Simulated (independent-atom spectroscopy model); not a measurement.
# Ion backscattering of Li₄VTeW₂O₁₂

Material: Li₄VTeW₂O₁₂, density 5.726 g/cm³ (from a DFT-relaxed cell). Calculated for a thin film: kinematic factor at the mean atomic weight, Rutherford cross section in the laboratory frame with L'Ecuyer screening, area = atoms × cross section. Energy loss, isotope splitting and nuclear resonances are left out, resolution is ideal, and atoms about as light as the ion give no peak.

Conditions: 1 MeV ⁴He ions, scattering angle 160°.

```csv
energy (keV),assignment,relative intensity,kinematic factor,cross section (b/sr)
77,Li,0.16,0.0773,0.0230
371,O,6.4,0.3708,0.312
737,V,4.9,0.7368,2.86
885,Te,25.0,0.8854,14.6
919,W,100.0,0.9190,29.2
```

Problem. How do the shares of the listed intensity compare with the atomic fractions?

Solution. W: 73.3 % of the intensity, 10.0 % of the atoms; Te: 18.3 % of the intensity, 5.0 % of the atoms; O: 4.7 % of the intensity, 60.0 % of the atoms; V: 3.6 % of the intensity, 5.0 % of the atoms; Li: 0.1 % of the intensity, 20.0 % of the atoms. The Rutherford cross section grows roughly as Z².
